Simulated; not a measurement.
An input:

Input:
```yaml
crystal:
  lattice:
    - [3.0345103099, 0.0, 0.0]
    - [-1.5172551549, 2.6279630164, 0.0]
    - [0.0, 0.0, 3.2171906393]
  atoms:
    - { symbol: Ti, position: [0.0, 0.0, 0.0] }
    - { symbol: B, position: [0.3333333333, 0.6666666667, 0.5] }
    - { symbol: B, position: [0.6666666667, 0.3333333333, 0.5] }
kpoints:
  mp_grid: { grid: [15, 15, 13] }
basis: { xc_grid: 2 }
hamiltonian:
  xc: pbe
  pseudopotentials: { kind: paw }
scf:
  occupations: { method: gaussian, width: 0.05 }
relax:
  f_tol: 0.01
  max_steps: 60
  cell: { stress_tol: 0.03 }
output: { eigenvalues: true }
```

### Question
How many symmetry operations and irreducible k-points will the run report?

### Answer
24 operations, 189 of 2925 k-points.

### Question
With a cutoff of 420 eV, how many plane waves at Γ?

### Answer
503.

It took around 10 core-seconds (rough) on shared server cores.

Space group P6/mmm. The cell was relaxed with PBE under the symmetry of its start. The run is not spin-polarised.

Potentials: the later of the program's two PAW sets.

The program is a plane-wave DFT code.
